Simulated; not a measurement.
Given:

SnO₂:
Space group P4₂/nmc, origin choice 1 (No. 137); a = b = 3.557 Å, c = 5.400 Å, α = β = γ = 90.00°

```
atom  site  symmetry       x       y       z
----  ----  --------  ------  ------  ------
Sn      2a      -4m2  0.0000  0.0000  0.0000
O       4d      2mm.  0.0000  0.5000  0.1821
```

This is the PBEsol-relaxed structure.

Q: All from plane-wave PAW PBEsol, unless another level is named. Estimate the Born charges (a third of the trace).

A: Sn +4.47, O -2.24 e.

Q: Predict the electronic dielectric constant ε∞ (DFPT).

A: 5.69 (xx = yy), 5.52 (zz).

Space group P4_2/nmc. The cell is a constructed one: a structure type filled with these elements; neither database checked (COD, Materials Project) lists it. It is not the phase usual at ambient conditions (space group No. 136). The PBEsol relaxation kept the symmetry of its start. At this level the phase is dynamically unstable (imaginary phonons). Spin–orbit coupling is left out wherever it is not named.

Potentials: the earlier of the program's two PAW sets. The files were generated under PBE; for other functionals the program regenerates the frozen cores, and for LDA and PBEsol the local potential too.
